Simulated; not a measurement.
Zn2SeS:
Space group R3m, hexagonal axes (No. 160); a = b = 3.840 Å, c = 18.834 Å, α = β = 90.00°, γ = 120.00°

```csv
atom,site,symmetry,x,y,z
Zn,3a,3m,0.0000,0.0000,0.0039
Zn,3a,3m,0.0000,0.0000,0.4963
Se,3a,3m,0.0000,0.0000,0.6243
S,3a,3m,0.0000,0.0000,0.1255
```
(The calculation used a cell of 4 atoms; values per cell refer to that cell.)

This is the LDA-relaxed structure.

Question: All from LDA (plane waves, PAW), unless another level is named. Predict the Born charges (a third of the trace).

Answer: Zn +1.90 to +1.99, Se -1.84, S -2.04 e.

Question: Give the largest static χ(2) component.

Answer: 46 pm/V.

Question: Next, the static dielectric constant ε0 (ions relaxed, cell fixed)?

Answer: 9.55 (xx = yy), 9.48 (zz).

Question: Give the electronic dielectric constant ε∞ (DFPT).

Answer: 6.84 (xx = yy), 6.81 (zz).

The first step of the workflow began from a Materials Project structure, measured or hypothetical; the Crystallography Open Database copy checked does not list it. Whether it is the stable phase at ambient conditions was not checked. The LDA relaxation kept the symmetry of its start; of distortions, only those at the zone centre were tested. Spin–orbit coupling is left out wherever it is not named.

Potentials: the later of the program's two PAW sets.
